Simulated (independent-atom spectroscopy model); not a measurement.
## Photoelectron survey of YCu₂

Material: YCu₂, density 6.617 g/cm³ (from a cell in the Crystallography Open Database). Peak areas are calculated for a homogeneous solid (computed cross sections, dipole angular factors, TPP-2M paths, tabulated binding energies of the elements, no chemical shifts). The TPP-2M gap parameter is set to 0, which shortens the paths if the solid is an insulator. Listed are full shells bound by more than 14 eV, with kinetic energy above 150 eV and area above 1 % of the strongest (a doublet is listed only if both partners pass the cuts on binding and kinetic energy, and then whole if its stronger partner passes 1 %); Auger lines and the 2s levels of N, O and F are left out, and shallow levels are bands in real solids.

Conditions: photon energy 1486.7 eV, 54.7° between source and analyser.

```
binding energy (eV)  assignment  relative intensity
               23.1     Y 4p3/2                 3.7
               24.4     Y 4p1/2                 1.9
               43.8        Y 4s                 2.0
               75.1    Cu 3p3/2                19.6
               77.3    Cu 3p1/2                10.2
              122.5       Cu 3s                11.2
              155.8     Y 3d5/2                20.1
              157.7     Y 3d3/2                13.8
              298.8     Y 3p3/2                25.0
              310.6     Y 3p1/2                12.7
              392.0        Y 3s                 9.9
              932.7    Cu 2p3/2               100.0
              952.3    Cu 2p1/2                50.4
             1096.7       Cu 2s                26.6
```

Task: How do the shares of the listed intensity compare with the atomic fractions?

Result: Cu: 71.0 % of the intensity, 66.7 % of the atoms; Y: 29.0 % of the intensity, 33.3 % of the atoms. Subshell cross sections and mean free paths differ from peak to peak.
